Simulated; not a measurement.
Si3P4 in space group I-43d (No. 220; Si on 12a, P on 16c) at seven volumes, plane-wave PAW PBE, cubic cell held fixed and atoms relaxed at each. One row is withheld.

| V (Å³/atom) | P (GPa) |
|---|---|
| 17.181 | 6.10 |
| 17.747 | 3.76 |
| 18.313 | 1.87 |
| 18.880 | 0.00 |
| 19.446 | -1.84 |
| 20.012 | ? |
| 20.579 | -5.11 |

Task: Fit the shown pressures and predict the withheld one.

Result: P = (3/2)B₀(x^(7/2) − x^(5/2))[1 + (3/4)(B′ − 4)(x − 1)] with x = (V₀/V)^(2/3). Least squares on the six rows gives V₀ = 18.861 Å³/atom, B₀ = 62.0 GPa, B′ = 1.20. At V = 20.012, x = 0.9613 and P = -3.53 GPa. The run itself gave -3.56 GPa.

A made-up cell: these elements were put on the sites of a structure type; neither database checked (COD, Materials Project) lists it. Its standing as an ambient phase is unchecked. Symmetry was held in the PBE relaxation; its stability against distortions is not shown here.

Potentials: the later of the program's two PAW sets.
